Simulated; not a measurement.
A run. Input:

Input:
```yaml
crystal:
  lattice:
    - [3.5214287604, 0.0, 0.0]
    - [-1.7607143802, 3.0496467642, 0.0]
    - [0.0, 0.0, 8.6173697288]
  atoms:
    - { symbol: Hg, position: [0.2460410155, 0.2460410155, 0.5] }
    - { symbol: Hg, position: [0.7539589845, 0.0, 0.8333333333] }
    - { symbol: Hg, position: [0.0, 0.7539589845, 0.1666666667] }
    - { symbol: O, position: [0.5347684141, 0.5347684141, 0.0] }
    - { symbol: O, position: [0.4652315859, 0.0, 0.3333333333] }
    - { symbol: O, position: [0.0, 0.4652315859, 0.6666666667] }
kpoints:
  mp_grid: { grid: [9, 9, 4] }
hamiltonian:
  xc: lda
  pseudopotentials: { kind: paw }
scf:
  occupations: { method: fixed }
phonons:
  method: dfpt
  response_accuracy: low
  eigenvectors: true
  rigid_motions: translations
  dielectric: true
```

Output (shortened):

```
Pseudopotential: Hg, paw, valence charge 20
Pseudopotential: O, paw, valence charge 6
Functional definition: SPW92
Crystal: 6 atoms, lattice volume = 92.543 Å³
Basis set: ecut = 420 eV, 1811 PW (Γ), exchange–correlation on 48×48×120 points (8 copies of the dense FFT grid, shifted against one another)
Bands: 47, of which v1, the nominal top of the filled ones, is band 39 counted from 1 (38 counted from 0)
Symmetry: 6 space group operations
k-points: 163 of 324 (irreducible under 1 space group operation, time reversal used)
SCF iter   1: F=—  HF=-42227.476011 eV  |F-HF|=—  |Δ(HF+E_count)|=         —  Δρ=1.59e-2  dr2=2.10e-1  ethr=1.77e-3  ⟨swp⟩=5.0  Hψ=23641  notcnv=0  defer=962
preconditioner: auto → Resta (q_TF=auto, 2.652 Å⁻¹)
SCF iter   2: F=—  HF=-42227.426467 eV  |F-HF|=—  |Δ(HF+E_count)|=   4.95e-2  Δρ=4.31e-3  dr2=1.09e-2  ethr=2.69e-4  ⟨swp⟩=2.0  Hψ=10660  notcnv=0  defer=962
SCF iter   3: F=—  HF=-42227.423971 eV  |F-HF|=—  |Δ(HF+E_count)|=   2.50e-3  Δρ=2.03e-3  dr2=2.87e-3  ethr=1.39e-5  ⟨swp⟩=2.7  Hψ=11327  notcnv=0  defer=976
SCF iter   4: F=—  HF=-42227.423122 eV  |F-HF|=—  |Δ(HF+E_count)|=   8.49e-4  Δρ=4.50e-4  dr2=1.81e-4  ethr=3.68e-6  ⟨swp⟩=2.6  Hψ=11276  notcnv=0  defer=757
SCF iter   5: F=—  HF=-42227.423099 eV  |F-HF|=—  |Δ(HF+E_count)|=   2.28e-5  Δρ=1.15e-4  dr2=8.25e-6  ethr=2.32e-7  ⟨swp⟩=2.6  Hψ=11298  notcnv=0  defer=432
SCF iter   6: F=—  HF=-42227.423106 eV  |F-HF|=—  |Δ(HF+E_count)|=   6.73e-6  Δρ=1.50e-5  dr2=1.59e-7  ethr=1.06e-8  ⟨swp⟩=1.9  Hψ=10785  notcnv=0  defer=432
SCF iter   7: F=—  HF=-42227.423092 eV  |F-HF|=—  |Δ(HF+E_count)|=   1.36e-5  Δρ=2.32e-6  dr2=3.92e-9  ethr=2.03e-10  ⟨swp⟩=2.8  Hψ=14627  notcnv=0  defer=432
SCF iter   8: F=—  HF=-42227.423092 eV  |F-HF|=—  |Δ(HF+E_count)|=  7.93e-10  Δρ=4.21e-7  dr2=1.75e-10  ethr=5.03e-12  ⟨swp⟩=2.1  Hψ=12357  notcnv=0  defer=432
SCF iter   9: F=-42227.423092 eV  HF=-42227.423092 eV  |F-HF|=3.64e-11  |Δ(HF+E_count)|=  2.91e-11  Δρ=7.72e-8  dr2=4.23e-12  ethr=1.00e-12  ⟨swp⟩=10.8  Hψ=40620  notcnv=0
SCF 1 converged in 9 iterations: F = -42227.423092 eV  dr2 = 4.23e-12
NSCF: frozen V_eff on 6 k-points
DFPT response loops at Γ: preconditioner auto → Resta (q_TF=auto, 2.652 Å⁻¹)  ε∞=6.6 (no band partly filled) …
── the response to a field inside a basis, on 10×10×4 k-points: an SCF that follows is theirs, and a resumed run solves both again ──
Crystal: 6 atoms, lattice volume = 92.543 Å³
Bands: 40, of which v1, the nominal top of the filled ones, is band 39 counted from 1 (38 counted from 0)
k-points: 110 of 400 (irreducible under 2 space group operations, time reversal used)
SCF iter   1: F=—  HF=-42227.318793 eV  |F-HF|=—  |Δ(HF+E_count)|=         —  Δρ=4.92e-4  dr2=5.35e-5  ethr=1.00e-1
preconditioner: auto → Resta (q_TF=auto, 2.652 Å⁻¹)
SCF iter   2: F=—  HF=-42227.318784 eV  |F-HF|=—  |Δ(HF+E_count)|=   9.11e-6  Δρ=2.15e-4  dr2=1.58e-5  ethr=6.86e-8
SCF iter   3: F=—  HF=-42227.318783 eV  |F-HF|=—  |Δ(HF+E_count)|=   8.64e-7  Δρ=1.07e-4  dr2=3.23e-6  ethr=2.03e-8
SCF iter   4: F=-42227.318783 eV  HF=-42227.318783 eV  |F-HF|=6.38e-9  |Δ(HF+E_count)|=   1.41e-7  Δρ=8.24e-6  dr2=5.33e-8  ethr=4.15e-9
SCF 1 converged in 4 iterations: F = -42227.318783 eV  dr2 = 5.33e-8
DFPT response loops at Γ: mixed as the last ones told, above
SCF converged after 9 iterations
Free energy (F): -42227.423092 eV
Harris-Foulkes:  -42227.423092 eV  (|F-HF|=3.64e-11)
Internal energy: -42227.423092 eV  (E = F + TS)
E sigma→0 (E₀):  -42227.423092 eV
Fermi energy:    11.227535 eV
--- Per-component energies (eV) ---
  E_band       = -1232.949061
  E_kinetic    = 2328.157939
  E_local      = -8679.713741  (includes V_loc(G=0)·N_el)
  E_nonlocal   = 394.555619
  E_hartree    = 3616.901745
  E_xc         = -871.212995
  E_vxc        = -1061.575762  (∫ρ·V_xc dr)
  E_paw        = -29404.204922  (= ΣΔE_a)
  E_vpaw       = -1448.186738  (= ΣTr[D̂ρ^β])
  E_aug_tail   = 0.010040  (compensation charges beyond the density's cutoff)
  E_ewald      = -9613.935819
  E_core_change = 2.019043  (= ΣΔE_core)
  E_smearing   =  0.000000  (= −TS)
  E_closure    = 0.000000  (closes the sum)
  Σ components = -42227.423092   (vs F -42227.423092, Δ=0.00e0)
  [band-id]    e_kinetic+e_local+e_nonlocal+2·e_hartree+e_vxc+e_vpaw+e_augmentation_tail = -1232.949153   (vs E_band -1232.949061, Δ=-9.25e-5)
--- Band table (eV; the first three rows and the last of 163) ---
  k-point 0: bands = ["-102.3671", "-102.3668", "-102.3668", "-50.8479", "-50.8479", "-50.8357", "-50.6281", "-50.6262", "-50.6262", "-50.5773", "-50.5773", "-50.5736", "-6.6529", "-5.8669", "-5.8669", "3.8792", "3.8792", "4.4495", "4.5770", "4.5770", …
  k-point 1: bands = ["-102.3670", "-102.3669", "-102.3667", "-50.8509", "-50.8438", "-50.8367", "-50.6280", "-50.6268", "-50.6257", "-50.5782", "-50.5761", "-50.5740", "-6.5897", "-6.1503", "-5.6415", "3.3725", "4.3366", "4.4043", "4.6818", "4.7908", …
  k-point 2: bands = ["-102.3670", "-102.3670", "-102.3666", "-50.8520", "-50.8397", "-50.8397", "-50.6275", "-50.6275", "-50.6255", "-50.5785", "-50.5749", "-50.5749", "-6.4109", "-6.4109", "-5.5544", "3.1841", "4.3507", "4.3507", "4.9605", "5.2294", …
  k-point 162: bands = ["-102.3669", "-102.3667", "-102.3666", "-50.8524", "-50.8456", "-50.8387", "-50.6329", "-50.6317", "-50.6290", "-50.5799", "-50.5779", "-50.5766", "-6.2637", "-5.9558", "-5.6119", "3.6168", "4.1808", "4.4781", "4.7063", "5.0137", …
--- Phonons (Γ-DFPT): 4 representative perturbations + reference, on 163 of 324 k-points (Σ response iterations 12) ---
  ASR residual: 1.352e-4 → 0.000e0 eV/Å²; symmetrization residual: 3.553e-5 eV/Å²
  ASR residual per site (eV/Å²): 1.35e-4 1.35e-4 1.35e-4 4.75e-5 4.75e-5 4.75e-5
  Γ frequencies (cm⁻¹): 0.00 0.00 0.00 37.78 53.17 53.17 62.58 108.15 108.15 138.30 164.63 164.63 386.99 446.74 446.74 575.35 587.00 587.00
  ε∞ (high-frequency dielectric tensor):
        6.009536     0.000000     0.000000
        0.000000     6.009536     0.000000
        0.000000     0.000000     7.213145
  ε⁰ (static dielectric tensor: ions relaxed, cell fixed):
       11.647618     0.000000     0.000000
        0.000000    11.647618     0.000000
        0.000000     0.000000    14.457509
  ε⁰ − ε∞ (ionic part):
        5.638082     0.000000     0.000000
        0.000000     5.638082     0.000000
        0.000000     0.000000     7.244364
  softest optical mode at Γ: 37.78 cm⁻¹; the repairs (sum rule, projections) moved no ω² at Γ by more than (3.48 cm⁻¹)²
  Born effective charges Z* (e; rows j = field, columns β = displacement):
    site 0:
         1.95363   -0.36197   -0.13813
        -0.36197    1.53567    0.07975
        -0.65020    0.37539    2.45883
    site 1:
         1.32668    0.00000    0.00000
         0.00000    2.16262   -0.15950
         0.00000   -0.75079    2.45883
    site 2:
         1.95363    0.36197    0.13813
         0.36197    1.53567    0.07975
         0.65020    0.37539    2.45883
    site 3:
        -1.78320    0.06677   -0.14368
         0.06677   -1.70610    0.08295
        -0.23763    0.13720   -2.45883
    site 4:
        -1.66755    0.00000    0.00000
         0.00000   -1.82175   -0.16590
         0.00000   -0.27439   -2.45883
    site 5:
        -1.78320   -0.06677    0.14368
        -0.06677   -1.70610    0.08295
         0.23763    0.13720   -2.45883
  Z* charge neutrality: 7.095e-3 e pre-enforcement
  solved inside a basis spanned on kpoints, on 10×10×4 k-points, its susceptibility summed on 14×14×4: ε∞ is read to err by 2.4e-2, Z* by 2.3e-2 e (field_mesh …
  optical modes at Γ without the LO–TO term, one row a degenerate level:
      ω (cm⁻¹)  modes    IR ((D/Å)²/amu)
         37.78      1             0.0556
         53.17      2             0.0119
         62.58      1             0.0000
        108.15      2             0.0939
        138.30      1             3.8296
        164.63      2            10.9107
        386.99      1             0.0000
        446.74      2            10.9168
        575.35      1            24.8756
        587.00      2             6.8022
  optical modes at Γ + LO–TO along q̂ = [1.0000, 0.0000, 0.0000]:
      ω (cm⁻¹)  modes    IR ((D/Å)²/amu)
         37.78      1             0.0556
         53.17      1             0.0060
         53.27      1             0.0015
         62.58      1             0.0000
        108.15      1             0.0470
        108.48      1             0.0074
        138.30      1             3.8296
        164.63      1             5.4553
        211.99      1             3.8944
        386.99      1             0.0000
        446.74      1             5.4584
        469.67      1             5.3420
        575.35      1            24.8756
        587.00      1             3.4011
        600.61      1             5.1226
  optical modes at Γ + LO–TO along q̂ = [0.0000, 1.0000, 0.0000]:
      ω (cm⁻¹)  modes    IR ((D/Å)²/amu)
         37.78      1             0.0556
         53.17      1             0.0060
         53.27      1             0.0015
         62.58      1             0.0000
        108.15      1             0.0470
        108.48      1             0.0074
        138.30      1             3.8296
        164.63      1             5.4553
        211.99      1             3.8944
        386.99      1             0.0000
        446.74      1             5.4584
        469.67      1             5.3420
        575.35      1            24.8756
        587.00      1             3.4011
        600.61      1             5.1226
  optical modes at Γ + LO–TO along q̂ = [0.0000, 0.0000, 1.0000]:
      ω (cm⁻¹)  modes    IR ((D/Å)²/amu)
         38.98      1             0.0148
         53.17      2             0.0119
         62.58      1             0.0000
        108.15      2             0.0939
        164.63      2            10.9107
        169.89      1             2.4048
        386.99      1             0.0000
        446.74      2            10.9168
        587.00      2             6.8022
        642.72      1            26.3412
```

Cost: roughly 12 core-minutes on shared cores.

Space group P3_121. The first step of the workflow began from a Materials Project structure, measured or hypothetical; the Crystallography Open Database copy checked does not list it. COD files the formula under space group No. 44, 62, so this cell is another polymorph or a model. Whether it is the stable phase at ambient conditions was not checked. The cell was relaxed with LDA under the symmetry of its start; phonons on a q-mesh show no instability. A crystal of weakly bound chains computed without a dispersion correction: the cell and the soft elastic constants depend strongly on that. Scalar-relativistic: spin–orbit coupling is off unless named, which matters more the heavier the elements.

Potentials: the later of the program's two PAW sets.

The program is a plane-wave DFT code.
